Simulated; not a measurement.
Consider the following.

AgI:
```xyz
4
Lattice="4.6804 0.0000 0.0000 -2.3402 4.0534 0.0000 0.0000 0.0000 7.6467" Properties=species:S:1:pos:R:3 pbc="T T T"
Ag     0.0000     2.7023     0.0187
Ag     2.3402     1.3511     3.8420
I      0.0000     2.7023     2.8863
I      2.3402     1.3511     6.7097
```

This is the HSE06-relaxed structure.

Q: All from HSE06 (plane waves, PAW), unless another level is named. Estimate the gap with spin–orbit coupling.

A: 2.26 eV (at the special points and the edges found without it).

Q: Give the band gap.

A: 2.53 eV (direct).

Q: What about the valence-band maximum?

A: at Γ.

Space group P6_3mc (wurtzite). Symmetry was held in the HSE06 relaxation. The run is not spin-polarised. The hybrid was solved on a coarse mesh, the path and, where they were found, the r²SCAN edge points; its band edges are the extreme levels among these. Scalar-relativistic: spin–orbit coupling is off unless named, which matters more the heavier the elements.

Potentials: the earlier of the program's two PAW sets. The files were generated under PBE; for other functionals the program regenerates the frozen cores, and for LDA and PBEsol the local potential too.
